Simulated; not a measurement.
NaBi (L1₀ or tetragonal B2, P4/mmm), a = b = 3.4222 Å, c = 4.9575 Å, α = β = γ = 90.00°.

Relaxed with PBE.

Q: Which orbitals make up the states near the Fermi level at the PBE level (PAW)?

A: Within 0.5 eV of the Fermi level: Bi 6p 89 %. Projections are on Löwdin-orthogonalised atomic valence shells; empty p or d shells of many metals are not among them.

Q: Tabulate the density of states.

A: States/eV per cell of 2 atoms, in 0.25 eV bins, energy from the Fermi level.

| E (eV) | total | Bi 6p | Na 3s | Bi 6s |
|---|---|---|---|---|
| -7.85 | 0.00 | 0.00 | 0.00 | 0.00 |
| -7.60 | 0.00 | 0.00 | 0.00 | 0.00 |
| -7.35 | 0.00 | 0.00 | 0.00 | 0.00 |
| -7.10 | 0.00 | 0.00 | 0.00 | 0.00 |
| -6.85 | 0.00 | 0.00 | 0.00 | 0.00 |
| -6.60 | 0.00 | 0.00 | 0.00 | 0.00 |
| -6.35 | 0.00 | 0.00 | 0.00 | 0.00 |
| -6.10 | 0.00 | 0.00 | 0.00 | 0.00 |
| -5.85 | 0.00 | 0.00 | 0.00 | 0.00 |
| -5.60 | 0.00 | 0.00 | 0.00 | 0.00 |
| -5.35 | 0.00 | 0.00 | 0.00 | 0.00 |
| -5.10 | 0.00 | 0.00 | 0.00 | 0.00 |
| -4.85 | 0.00 | 0.00 | 0.00 | 0.00 |
| -4.60 | 0.00 | 0.00 | 0.00 | 0.00 |
| -4.35 | 0.00 | 0.00 | 0.00 | 0.00 |
| -4.10 | 0.06 | 0.06 | 0.01 | 0.00 |
| -3.85 | 0.46 | 0.39 | 0.06 | 0.00 |
| -3.60 | 0.72 | 0.62 | 0.08 | 0.01 |
| -3.35 | 0.80 | 0.68 | 0.10 | 0.02 |
| -3.10 | 0.88 | 0.75 | 0.11 | 0.02 |
| -2.85 | 1.00 | 0.84 | 0.12 | 0.03 |
| -2.60 | 1.12 | 0.95 | 0.12 | 0.04 |
| -2.35 | 1.30 | 1.14 | 0.11 | 0.04 |
| -2.10 | 1.23 | 1.07 | 0.10 | 0.04 |
| -1.85 | 1.31 | 1.15 | 0.09 | 0.04 |
| -1.60 | 1.17 | 1.05 | 0.07 | 0.04 |
| -1.35 | 1.13 | 1.02 | 0.05 | 0.03 |
| -1.10 | 1.12 | 1.02 | 0.04 | 0.03 |
| -0.85 | 1.05 | 0.95 | 0.03 | 0.03 |
| -0.60 | 1.00 | 0.91 | 0.03 | 0.03 |
| -0.35 | 0.93 | 0.85 | 0.02 | 0.03 |
| -0.10 | 0.81 | 0.74 | 0.02 | 0.03 |
| 0.15 | 0.68 | 0.60 | 0.02 | 0.03 |
| 0.40 | 0.63 | 0.54 | 0.04 | 0.04 |
| 0.65 | 0.63 | 0.52 | 0.05 | 0.04 |
| 0.90 | 0.53 | 0.45 | 0.03 | 0.03 |
| 1.15 | 0.51 | 0.41 | 0.05 | 0.03 |
| 1.40 | 0.55 | 0.39 | 0.10 | 0.03 |
| 1.65 | 0.63 | 0.37 | 0.19 | 0.03 |
| 1.90 | 0.74 | 0.41 | 0.24 | 0.03 |
| 2.15 | 0.81 | 0.42 | 0.28 | 0.02 |
| 2.40 | 0.86 | 0.41 | 0.31 | 0.02 |
| 2.65 | 1.07 | 0.50 | 0.37 | 0.02 |
| 2.90 | 1.31 | 0.59 | 0.44 | 0.02 |
| 3.15 | 1.46 | 0.61 | 0.48 | 0.01 |
| 3.40 | 1.38 | 0.48 | 0.51 | 0.01 |
| 3.65 | 1.33 | 0.42 | 0.46 | 0.01 |
| 3.90 | 1.32 | 0.40 | 0.39 | 0.01 |
| 4.15 | 1.03 | 0.33 | 0.25 | 0.01 |
| 4.40 | 1.19 | 0.30 | 0.20 | 0.00 |
| 4.65 | 1.17 | 0.16 | 0.16 | 0.00 |

The workflow started from a Materials Project entry (that database holds measured and hypothetical structures alike); the Crystallography Open Database copy checked does not list it. With Na and Bi taken as one species the cell has the higher symmetry Fm-3m, so it may be an ordered model of a mixed-site phase. Its standing as an ambient phase is unchecked. The cell was relaxed with PBE under the symmetry of its start; of distortions, only those at the zone centre were tested. Axis ratios of metals converge slowly with the k-mesh, so a and c are less sure than the volume. Scalar-relativistic: spin–orbit coupling is off unless named, which matters more the heavier the elements.

Potentials: the later of the program's two PAW sets.
